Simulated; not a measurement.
Input:

Input:
```yaml
crystal:
  lattice:
    - [6.2630034568, 0.0, 0.0]
    - [-3.1315017284, 5.4239200976, 0.0]
    - [0.0, 0.0, 3.9632647037]
  atoms:
    - { symbol: Hf, position: [0.0, 0.5863991783, 0.5] }
    - { symbol: Hf, position: [0.5863991783, 0.0, 0.5] }
    - { symbol: Hf, position: [0.4136008217, 0.4136008217, 0.5] }
    - { symbol: Si, position: [0.6666666667, 0.3333333333, 0.0] }
    - { symbol: Si, position: [0.3333333333, 0.6666666667, 0.0] }
    - { symbol: Cu, position: [0.2466173348, 0.0, 0.0] }
    - { symbol: Cu, position: [0.7533826652, 0.7533826652, 0.0] }
    - { symbol: Cu, position: [0.0, 0.2466173348, 0.0] }
    - { symbol: Cu, position: [0.0, 0.0, 0.5] }
kpoints:
  mp_grid: { grid: [8, 8, 10] }
hamiltonian:
  xc: r2scan
  pseudopotentials: { paw: { folder: ./paw }, kind: paw }
scf:
  occupations: { method: gaussian, width: 0.05 }
relax:
  f_tol: 0.01
  max_steps: 60
  cell: { stress_tol: 0.015 }
output: { eigenvalues: true }
```

Output (shortened):

```
Pseudopotential: Hf, paw, valence charge 26
Pseudopotential: Si, paw, valence charge 4
Pseudopotential: Cu, paw, valence charge 19
Functional definition: r2SCAN
Crystal: 9 atoms, lattice volume = 134.632 Å³
Basis set: ecut = 500 eV, 3411 PW (Γ), exchange–correlation on 192×192×120 points (64 copies of the dense FFT grid, shifted against one another)
Bands: 98, of which v1, the nominal top of the filled ones, is band 81 counted from 1 (80 counted from 0)
Symmetry: 12 space group operations
Space group: P-62m (ITA 189), of the structure as read, at distance tolerance 5.1e-5 Å
k-points: 60 of 640 (time reversal used)
SCF 1 converged in 17 iterations: F = -75009.252017 eV  dr2 = 8.96e-9
relax step   1: F+E_penalty+E_count = -75009.25201695 eV  Δ(F+E_penalty+E_count) = +0.000e0 eV  max|allowed force component| = 2.287e-2 eV/Å  Δτ_max = 0.0000 Å  P = -0.007 GPa  Ω = 134.632 Å³  (17 SCF iters, dr2 threshold 1.00e-7 eV, accepted)
Crystal: 9 atoms, lattice volume = 134.632 Å³
SCF 2 converged in 9 iterations: F = -75009.252157 eV  dr2 = 1.48e-8
relax step   2: F+E_penalty+E_count = -75009.25215694 eV  Δ(F+E_penalty+E_count) = -1.400e-4 eV  max|allowed force component| = 1.052e-2 eV/Å  Δτ_max = 0.0045 Å  P = -0.005 GPa  Ω = 134.632 Å³  energy of the carried Pulay correction = -1.565e-8 eV  (9 SCF …
Crystal: 9 atoms, lattice volume = 134.618 Å³
SCF 3 converged in 8 iterations: F = -75009.252179 eV  dr2 = 5.79e-9
relax step   3: F+E_penalty+E_count = -75009.25217910 eV  Δ(F+E_penalty+E_count) = -2.216e-5 eV  max|allowed force component| = 6.900e-4 eV/Å  Δτ_max = 0.0011 Å  P = +0.013 GPa  Ω = 134.618 Å³  energy of the carried Pulay correction = +3.230e-6 eV  (8 SCF …
Crystal: 9 atoms, lattice volume = 134.628 Å³
SCF 4 converged in 7 iterations: F = -75009.252178 eV  dr2 = 4.62e-10
relax step   4: F+E_penalty+E_count = -75009.25217761 eV  Δ(F+E_penalty+E_count) = +1.492e-6 eV  max|allowed force component| = 1.161e-4 eV/Å  Δτ_max = 0.0001 Å  P = +0.002 GPa  Ω = 134.628 Å³  energy of the carried Pulay correction = +9.332e-7 eV  (7 SCF …
Crystal: 9 atoms, lattice volume = 134.628 Å³
SCF 5 converged in 7 iterations: F = -75009.252179 eV  dr2 = 4.93e-12
relax step   5: F+E_penalty+E_count = -75009.25217875 eV  Δ(F+E_penalty+E_count) = -1.142e-6 eV  max|allowed force component| = 1.108e-4 eV/Å  Δτ_max = 0.0000 Å  P = +0.002 GPa  Ω = 134.628 Å³  stress off target by 4.61e-3 GPa  SCF on the basis re-selected at …
SCF converged after 7 iterations
Free energy (F): -75009.252179 eV
Harris-Foulkes:  -75009.252179 eV  (|F-HF|=1.46e-11)
Internal energy: -75009.247176 eV  (E = F + TS)
E sigma→0 (E₀):  -75009.249677 eV
Entropy (-TS):   -0.005003 eV (-0.556 meV/atom)
Fermi energy:    17.093411 eV
--- Per-component energies (eV) ---
  E_band       = -1636.645236
  E_kinetic    = 2353.230696
  E_local      = -39829.987286  (includes V_loc(G=0)·N_el)
  E_nonlocal   = 3776.666132
  E_hartree    = 18306.506177
  E_xc         = -1117.351438
  E_vxc        = -1318.620786  (∫ρ·V_xc dr)
  E_paw        = -31505.795452  (= ΣΔE_a)
  E_vpaw       = -3301.692558  (= ΣTr[D̂ρ^β])
  E_aug_tail   = 0.001957  (compensation charges beyond the density's cutoff)
  E_vtau       = 70.744328  (kinetic-family band-sum trace: ∫τ·v_τ [+ j·A + Jᵃ·Aᵃ] dr)
  E_ewald      = -26992.125331
  E_core_change = -0.392631  (= ΣΔE_core)
  E_smearing   = -0.005003  (= −TS)
  E_closure    = 0.000000  (closes the sum)
  Σ components = -75009.252179   (vs F -75009.252179, Δ=0.00e0)
--- Forces (eV/Å), atoms counted from 1 ---
  atom   1  Hf    -0.00001229     0.00002129     0.00000000
  atom   2  Hf     0.00002458     0.00000000     0.00000000
  atom   3  Hf    -0.00001229    -0.00002129     0.00000000
  atom   4  Si     0.00000000     0.00000000     0.00000000
  atom   5  Si     0.00000000     0.00000000     0.00000000
  atom   6  Cu     0.00011084     0.00000000     0.00000000
  atom   7  Cu    -0.00005542    -0.00009599     0.00000000
  atom   8  Cu    -0.00005542     0.00009599     0.00000000
  atom   9  Cu     0.00000000     0.00000000     0.00000000
  max |Σ_I F_I| component: 1.64e-16 eV/Å
--- Stress (GPa, compression-positive) ---
        0.004607       0.000000       0.000000
        0.000000       0.004607       0.000000
        0.000000       0.000000      -0.003371
  P = ⅓ Tr σ = 0.0019 GPa (0.019 kbar)
--- Band table (eV; the first three rows and the last of 60) ---
  k-point 0: bands = ["-99.9690", "-99.9644", "-99.9644", "-99.9541", "-55.8224", "-55.8224", "-55.8038", "-55.8038", "-55.7975", "-55.7973", "-55.7735", "-55.7735", "-55.7370", "-55.7177", "-55.7177", "-55.6463", "-46.8395", "-46.8177", "-46.8177", …
  k-point 1: bands = ["-99.9688", "-99.9644", "-99.9644", "-99.9543", "-55.8223", "-55.8223", "-55.8040", "-55.8040", "-55.7981", "-55.7975", "-55.7739", "-55.7739", "-55.7354", "-55.7172", "-55.7172", "-55.6471", "-46.8394", "-46.8176", "-46.8176", …
  k-point 2: bands = ["-99.9682", "-99.9644", "-99.9644", "-99.9549", "-55.8220", "-55.8220", "-55.8046", "-55.8046", "-55.8000", "-55.7975", "-55.7750", "-55.7750", "-55.7312", "-55.7160", "-55.7160", "-55.6494", "-46.8392", "-46.8174", "-46.8174", …
  k-point 59: bands = ["-99.9663", "-99.9644", "-99.9644", "-99.9568", "-55.8211", "-55.8211", "-55.8062", "-55.8062", "-55.8044", "-55.7974", "-55.7774", "-55.7774", "-55.7200", "-55.7129", "-55.7129", "-55.6564", "-46.8290", "-46.8261", "-46.8170", …
--- Relaxed structure (4 steps of the walk, 4 accepted, 1 SCFs on fresh bases) ---
  F+E_penalty+E_count = -75009.25217875 eV   max|allowed force component| = 1.108e-4 eV/Å   (the final SCF, on the basis selected at the relaxed cell)
  cell:  # Å, volume = 134.6282 Å³
    - [6.265899350766194, -1.0716960481319315e-19, 0.0]
    - [-3.132949675383097, 5.426428015319946, 0.0]
    - [0.0, 0.0, 3.959483506732909]
  atoms:
    - { symbol: Hf, position: [0.0, 0.5869255638037334, 0.5000000000000001] }
    - { symbol: Hf, position: [0.5869255638037334, 0.0, 0.5000000000000001] }
    - { symbol: Hf, position: [0.4130744361962667, 0.4130744361962667, 0.5000000000000001] }
    - { symbol: Si, position: [0.666666666666667, 0.33333333333333337, 0.0] }
    - { symbol: Si, position: [0.33333333333333337, 0.6666666666666669, 0.0] }
    - { symbol: Cu, position: [0.24672077114506316, 0.0, -1.3363823550460978e-51] }
    - { symbol: Cu, position: [0.7532792288549369, 0.7532792288549368, 0.0] }
    - { symbol: Cu, position: [-1.3877787807814457e-17, 0.24672077114506313, 2.0045735325691467e-51] }
    - { symbol: Cu, position: [0.0, 0.0, 0.5000000000000001] }
```

Cost: around 12 core-minutes (rough) on shared cores.

The workflow started from a Materials Project entry (that database holds measured and hypothetical structures alike); the Crystallography Open Database copy checked does not list it. Whether it is the stable phase at ambient conditions was not checked. The cell was relaxed with r²SCAN under the symmetry of its start; whether a distortion lowers the energy is not shown. The run is not spin-polarised. Spin–orbit coupling is left out wherever it is not named.

Potentials: the earlier of the program's two PAW sets. The files were generated under PBE; for other functionals the program regenerates the frozen cores, and for LDA and PBEsol the local potential too.

The program is a plane-wave DFT code.
